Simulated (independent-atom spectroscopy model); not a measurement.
Simulated: specular X-ray reflectivity by Parratt recursion with Névot-Croce roughness and Henke factors; no beam divergence or background; θ is the grazing angle of incidence, not 2θ. Photon energy 8047.8 eV (λ = 1.5406 Å).

Question: A film of Zr lies on Si (density 2.33 g/cm³, roughness 0.78 nm). What thickness, density and surface roughness give this curve?

(θ (°), log₁₀ R): (0.100, -0.02), (0.150, -0.03), (0.200, -0.04), (0.250, -0.06), (0.300, -0.12), (0.350, -0.30), (0.400, -0.97), (0.450, -1.88), (0.500, -1.44), (0.550, -1.59), (0.600, -2.15), (0.650, -2.93), (0.700, -2.46), (0.750, -2.33), (0.800, -2.54), (0.850, -3.10), (0.900, -3.65), (0.950, -3.20), (1.000, -3.07), (1.050, -3.23), (1.100, -3.70), (1.150, -4.27), (1.200, -3.94), (1.250, -3.74), (1.300, -3.84), (1.350, -4.19), (1.400, -4.75), (1.450, -4.67), (1.500, -4.42), (1.550, -4.44), (1.600, -4.69), (1.650, -5.17), (1.700, -5.36), (1.750, -5.12), (1.800, -5.06), (1.850, -5.23), (1.900, -5.60), (1.950, -5.95), (2.000, -5.84), (2.050, -5.73), (2.100, -5.82), (2.150, -6.10), (2.200, -6.46), (2.250, -6.55), (2.300, -6.45), (2.350, -6.47), (2.400, -6.66), (2.450, -6.98), (2.500, -7.21), (2.550, -7.18), (2.600, -7.17), (2.650, -7.30), (2.700, -7.56), (2.750, -7.83), (2.800, -7.92), (2.850, -7.92), (2.900, -8.01), (2.950, -8.21), (3.000, -8.47), (3.050, -8.64)

Answer: The curve was made with thickness 16.1 nm, density 6.33 g/cm³ and roughness 0.66 nm. In a fit the fringe spacing fixes the thickness, the fringe contrast, and the critical angle where the film's is the higher one, the density, and the decay at high angle the roughness. Three successive clear minima on this grid, from 1.95° to 2.5°, give λ/(2Δsin θ) ≈ 16 nm without a refraction correction.
